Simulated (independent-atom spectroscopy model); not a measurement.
Angle-resolved photoemission from 17 nm SrTiO₃ on GaAs

Model calculation of the angle-resolved photoelectron peak ratio of a uniform film on a substrate, with effective attenuation lengths from TPP-2M inelastic mean free paths (nominal band gaps) corrected for elastic scattering by the single-scattering albedo, Dirac-Hartree-Slater cross sections, magic-angle geometry in the dipole approximation. Angles are from the surface normal. Film SrTiO₃ (4.6 g/cm³) on GaAs (5.32 g/cm³), photon energy 9251.7 eV, peaks Ti 1s (film) and As 2s (substrate).

Attenuation lengths: 6.08 nm for the film peak in the film, 10.2 nm for the substrate peak in the film and 11.0 nm in the substrate.

The ratio is R = R∞·[1 − exp(−d/(L_f cos θ))]/exp(−d/(L_s cos θ)), with L_f and L_s the first two lengths and R∞ = 1.405 the ratio of the bulk signals, which holds the third.

```tsv
emission angle (°)	film/substrate ratio
0	6.98
10	7.18
20	7.85
30	9.24
40	12.0
45	14.5
50	18.5
55	25.4
```
